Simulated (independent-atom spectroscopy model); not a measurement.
Calculated thin-foil intensities (RBEB ionisation, xraylib yields and rates) for an ideal detector. Only a fixed set of main lines is modelled (Kα, Kβ; from Sc Lℓ, Lη, Lα, Lβ1-4,6,15, Lγ1-3; from Gd Mα and Mβ, which are rough), and Siegbahn partners within 80 eV are merged at their weighted mean. Lines under 0.5 % are left out. Conditions: 200 keV beam, spectrum up to 20 keV.

**Question.** Every element of the compound shows at least one peak. Which elements are present, and in what ratio?

| energy (keV) | relative intensity |
| --- | --- |
| 2.050 | 100.0 |
| 2.127 | 46.6 |
| 2.905 | 2.4 |
| 3.112 | 0.74 |
| 3.286 | 64.8 |
| 3.487 | 25.4 |
| 3.559 | 6.6 |
| 3.714 | 7.1 |
| 3.922 | 2.8 |
| 4.160 | 1.3 |
| 4.453 | 2.4 |
| 4.929 | 0.73 |
| 5.031 | 60.3 |
| 5.489 | 26.6 |
| 5.497 | 4.0 |
| 5.593 | 6.1 |
| 5.660 | 0.55 |
| 5.851 | 9.9 |
| 6.327 | 4.5 |
| 6.610 | 2.4 |
| 8.266 | 3.2 |
| 9.362 | 6.6 |
| 9.443 | 57.8 |
| 9.975 | 0.64 |
| 10.840 | 0.78 |
| 10.854 | 3.0 |
| 11.071 | 23.6 |
| 11.235 | 3.6 |
| 11.248 | 11.9 |
| 12.942 | 4.6 |
| 13.273 | 0.77 |
| 13.361 | 0.97 |

In this model the signal per atom, relative to the largest, is 1.00 for the peak at 2.050, 0.648 for the peak at 3.286, 0.603 for the peak at 5.031.

**Answer.** PrInPt. Assignments: 2.050 Pt Mα1,2, 2.127 Pt Mβ, 2.905 In Lℓ, 3.112 In Lη, 3.286 In Lα1,2, 3.487 In Lβ1, 3.559 In Lβ3,4, 3.714 In Lβ2,15, 3.922 In Lγ1, 4.160 In Lγ2,3, 4.453 Pr Lℓ, 4.929 Pr Lη, 5.031 Pr Lα1,2, 5.489 Pr Lβ1, 5.497 Pr Lβ4, 5.593 Pr Lβ3, 5.660 Pr Lβ6, 5.851 Pr Lβ2,15, 6.327 Pr Lγ1, 6.610 Pr Lγ2,3, 8.266 Pt Lℓ, 9.362 Pt Lα2, 9.443 Pt Lα1, 9.975 Pt Lη, 10.840 Pt Lβ6, 10.854 Pt Lβ4, 11.071 Pt Lβ1, 11.235 Pt Lβ3, 11.248 Pt Lβ2,15, 12.942 Pt Lγ1, 13.273 Pt Lγ2, 13.361 Pt Lγ3. Intensity over signal per atom gives Pt 100.0/1.00 ≈ 100, In 64.8/0.648 ≈ 100, Pr 60.3/0.603 ≈ 100, in the ratio 1 : 1 : 1.
